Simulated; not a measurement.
Mg₂TeS as one 4-atom ordering (P3m1) on the wurtzite lattice, relaxed with r2SCAN: 6 runs, each a construction of maximally localised Wannier functions. It is trigonal, P3m1 (No. 156); conventional cell a = 4.292 Å, c = 6.981 Å, 27.84 Å³ an atom. S has 4 Mg at 2.44–2.55 Å; Te has 4 Mg at 2.72–2.80 Å; Mg has 1 S at 2.44 Å and 3 Te at 2.72 Å; Mg has 3 S at 2.55 Å and 1 Te at 2.80 Å. The calculation is spin-unpolarised, and the structure need not be a phase that has been made.

```
CELL_PARAMETERS angstrom
4.29200 0.00000 0.00000
-2.14600 3.71698 0.00000
0.00000 0.00000 6.98122
ATOMIC_POSITIONS crystal
S 0.66667 0.33333 0.00578
Te 0.33333 0.66667 0.49519
Mg 0.66667 0.33333 0.65560
Mg 0.33333 0.66667 0.09343
```

Windows count from the top of the filled bands; a dash means that no such window was set (without an outer window there is no disentanglement).

```csv
functional,SCF mesh,trial orbitals,functions,mesh,window (eV),frozen (eV),Ω total (Å²),Ω invariant (Å²),largest spread (Å²),least projectability,"interpolation miss of the model's filled bands (eV, to the nearest computed level)"
PBE,6×6×4,"S s, S p, Te s, Te p",8,6×6×2,–,–,13.41,11.53,1.97,0.92,0.117
PBE,6×6×4,"S s, S p, Te s, Te p",8,6×6×4,–,–,13.81,11.98,2.06,0.92,0.026
PBE,6×6×4,"S p, Te p",6,6×6×2,–,–,14.14,13.92,2.78,0.87,0.112
r2SCAN,6×6×4,"S s, S p, Te s, Te p",8,6×6×2,–,–,13.07,11.14,1.92,0.94,0.094
r2SCAN,6×6×4,"S p, Te p",6,6×6×2,–,–,13.74,13.56,2.70,0.88,0.090
HSE06,6×6×2,"S s, S p, Te s, Te p",8,6×6×2,–,–,13.02,11.14,1.91,0.93,–
```

A dash in the last column means that the miss wasn't evaluated.

For S s, S p, Te s, Te p with PBE the spread goes 13.41 Å² (6×6×2), 13.81 Å² (6×6×4): finite differences on a coarse mesh understate it.

No spin-orbit coupling is included; it can move band edges with weight on the heavy atoms by tenths of an eV.

Run times: 6 timed runs behind this (inputs of 4 atoms) took 6.1 s to 1.7 min of wall time each (median 9.7 s), on 4 threads of Arm Neoverse V1. Launch command: `dft run input.yaml --threads 4 --pin off --max-ram 3686MiB --backend cpu --events-out ev --progress --plain --runs-dir out`. The hosts were shared, and the program was a development build.
